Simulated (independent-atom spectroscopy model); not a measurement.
**Li₈Ce₇Ge₁₀: ion backscattering**

Material: Li₈Ce₇Ge₁₀, density 5.825 g/cm³ (from a DFT-relaxed cell). Calculated for a thin film: kinematic factor at the mean atomic weight, Rutherford cross section in the laboratory frame with L'Ecuyer screening, area = atoms × cross section. Energy loss, isotope splitting and nuclear resonances are left out, resolution is ideal, and atoms about as light as the ion give no peak.

Conditions: 0.1 MeV ¹H ions, scattering angle 165°.

| energy (keV) | assignment | relative intensity | kinematic factor | cross section (b/sr) |
| --- | --- | --- | --- | --- |
| 56.3 | Li | 0.33 | 0.5628 | 1.16 |
| 94.7 | Ge | 46.4 | 0.9469 | 130 |
| 97.2 | Ce | 100.0 | 0.9721 | 401 |

Q: How do the shares of the listed intensity compare with the atomic fractions?

A: Ce: 68.1 % of the intensity, 28.0 % of the atoms; Ge: 31.6 % of the intensity, 40.0 % of the atoms; Li: 0.2 % of the intensity, 32.0 % of the atoms. The Rutherford cross section grows roughly as Z².
